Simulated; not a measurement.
**PaSb (zincblende structure)**

Level of theory: DFT, PBE+U (U_eff = 3 eV on Pa 5f), scalar-relativistic, collinear spin; plane waves to 420 eV with PAW datasets, 4×4×4 k-mesh, Gaussian smearing of 0.05 eV. The datasets are the program's generated set soft_2.

```
Pa Sb
1.0
     0.00000    3.49866    3.49866
     3.49866    0.00000    3.49866
     3.49866    3.49866    0.00000
Pa Sb
1 1
Direct
  0.00000 0.00000 0.00000
  0.25000 0.25000 0.25000
```

This is a trial structure: such lanthanide and actinide compounds mostly take the rock-salt structure.

Starting moments: Pa 1.1 μB on each such atom, all parallel.

The open shells were started in several ways at this geometry.

Q: Which starts reach the lowest state found, and how high do the others end?
- carried from the relaxation
- from atoms, symmetry kept, no search for lower states
- from atoms, default search
- typed occupation matrices (real harmonics drawn at random), symmetry off
- typed occupation matrices (random orbitals), symmetry off
- from atoms, wider search

A: 
```tsv
start	above the lowest (meV/atom)	gap on the mesh (eV)	P (GPa)	largest spin moment (μB)	natural occupations	electrons by representation
carried from the relaxation	60.6	metal	0.0	1.00	Pa1 up: 0.02 0.02 0.02 0.04 0.04 0.04 0.98; Pa1 down: 0.02 0.02 0.02 0.02 0.03 0.03 0.03	1.0 in A1
from atoms, symmetry kept, no search for lower states	60.6	metal	0.0	1.00	Pa1 up: 0.02 0.02 0.02 0.04 0.04 0.04 0.98; Pa1 down: 0.02 0.02 0.02 0.02 0.03 0.03 0.03	1.0 in A1
from atoms, default search	60.6	metal	0.0	1.00	Pa1 up: 0.02 0.02 0.02 0.04 0.04 0.04 0.98; Pa1 down: 0.02 0.02 0.02 0.02 0.03 0.03 0.03	1.0 in A1
typed occupation matrices (real harmonics drawn at random), symmetry off	78.0	metal	2.8	1.58	Pa1 up: 0.01 0.01 0.01 0.02 0.02 0.77 0.92; Pa1 down: 0.01 0.01 0.01 0.01 0.01 0.01 0.02	0.9 in A1, 0.5 in T1, 0.3 in T2
typed occupation matrices (random orbitals), symmetry off	0.0	0.11	3.4	1.61	Pa1 up: 0.01 0.01 0.01 0.02 0.02 0.77 0.98; Pa1 down: 0.01 0.01 0.01 0.01 0.01 0.01 0.01	0.8 in A1, 1.0 in T2
from atoms, wider search	60.6	metal	0.0	1.00	Pa1 up: 0.02 0.02 0.02 0.04 0.04 0.04 0.98; Pa1 down: 0.02 0.02 0.02 0.02 0.03 0.03 0.03	1.0 in A1
```

1 of 6 starts end within 2 meV/atom of the lowest state.

Representations are the program's labels for the first open shell's part-filled spin channel, by the site's point group or the nearest higher one; shares under 0.25 are left out.

«typed occupation matrices (real harmonics drawn at random), symmetry off» was flagged as a possible saddle point

Of the lowest state: Open d and f shells can converge to several self-consistent states; each row is the one that its run reached. Scalar-relativistic only: spin–orbit splittings of the heavy atoms' levels are missing. The typed orbital occupations weren't kept. Site moments are of spin, integrated over atomic spheres. A gap on the mesh alone may be smaller, or close, between its points. Spin–orbit coupling shifts the heavy anion's p levels by more than this gap and may close it. A U this large suits oxides and halides; in a less ionic compound it may overlocalise the f shell and swell the cell. The k-mesh is coarse, so small energy differences aren't converged.

Timing: 7 of the runs behind this (inputs of 2 atoms) took 5.7 s to 2.7 min of wall time each (median 36 s), on 2 threads of Arm Neoverse V1 (where recorded). Some hosts were shared with other jobs. The program was a development build.
